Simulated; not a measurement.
# Relaxing W2Au

Method: DFT PBEsol, scalar-relativistic, plane waves, PAW. (420 eV cutoff, 12×12×12 k-mesh, Gaussian smearing of 0.10 eV, no spin polarisation)

What was changed in Sb2Au: Sb → W on all its sites, cell and atoms relaxed.

Spin–orbit coupling is left out, which can shift energies with elements as heavy as these.

Command:

```bash
dft run input.yaml --threads 1 --pin off --max-ram 2560MiB --backend cpu --events-out ev --progress --plain --runs-dir out
```

Input:

```yaml
crystal:
  lattice:
    - [0.0, 3.0381421849, 3.0381421849]
    - [3.0381421849, 0.0, 3.0381421849]
    - [3.0381421849, 3.0381421849, 0.0]
  atoms:
    - { symbol: W, position: [0.25, 0.25, 0.25] }
    - { symbol: W, position: [0.75, 0.75, 0.75] }
    - { symbol: Au, position: [0.0, 0.0, 0.0] }
basis:
  ecutwfc: 420
kpoints:
  mp_grid: { grid: [12, 12, 12] }
hamiltonian:
  xc: pbesol
scf:
  occupations: { method: gaussian, width: 0.1 }
output:
  forces: true
  stress: true
  eigenvalues: true
relax:
  adjacent_minimum: "off"
  f_tol: 0.01
  max_steps: 60
  cell: { stress_tol: 0.1 }
```

F is the free energy. Steps run on the plane waves of an earlier cell, but the last one, and at times one on the way, on a freshly chosen basis, so a repeated geometry can differ a little in energy.

Steps:

| step | F − F(1) (eV) | largest force component (eV/Å) | V (Å³/atom) | P (GPa) |
| --- | --- | --- | --- | --- |
| 1 | 0.0000 | 0.000 | 18.695 | 0.24 |
| 2 | 0.0002 | 0.000 | 18.756 | -0.49 |
| 3 | 0.0000 | 0.000 | 18.715 | 0.00 |
| 4 | 0.0000 | 0.000 | 18.715 | 0.00 |

Relaxed structure:

```
CELL_PARAMETERS angstrom
0.00000 3.03922 3.03922
3.03922 0.00000 3.03922
3.03922 3.03922 0.00000
ATOMIC_POSITIONS crystal
W 0.25000 0.25000 0.25000
W 0.75000 0.75000 0.75000
Au 0.00000 0.00000 0.00000
```

Symmetry: Fm-3m, No. 225, cubic system. The conventional cell has a = 6.078 Å, b = 6.078 Å, c = 6.078 Å, α = 90.00°, β = 90.00°, γ = 90.00°. W (site symmetry -43m) has 4 Au at 2.63 Å as nearest neighbours. Around Au (site symmetry m-3m) lie 8 W at 2.63 Å.

The run converged. The run took 24 s on 1 thread of Arm Neoverse V1, with other jobs on the host, peak memory 0.4 GiB.